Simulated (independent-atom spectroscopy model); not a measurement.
Angle-resolved photoemission from 0.52 nm WS₂ on SiO₂

Calculated: angle-resolved photoelectron peak ratio of a uniform film on a substrate, with effective attenuation lengths from TPP-2M inelastic mean free paths (nominal band gaps) corrected for elastic scattering by the single-scattering albedo, Dirac-Hartree-Slater cross sections, magic-angle geometry in the dipole approximation. Angles are from the surface normal. Film WS₂ (7.26 g/cm³) on SiO₂ (2.2 g/cm³), photon energy 1253.6 eV, peaks W 4d5/2 (film) and O 1s (substrate).

Attenuation lengths: 1.53 nm for the film peak in the film, 1.18 nm for the substrate peak in the film and 2.05 nm in the substrate.

The ratio is R = R∞·[1 − exp(−d/(L_f cos θ))]/exp(−d/(L_s cos θ)), with L_f and L_s the first two lengths and R∞ = 0.8444 the ratio of the bulk signals, which holds the third.

```tsv
emission angle (°)	film/substrate ratio
0	0.377
10	0.385
20	0.409
30	0.455
40	0.537
45	0.600
50	0.687
55	0.812
```
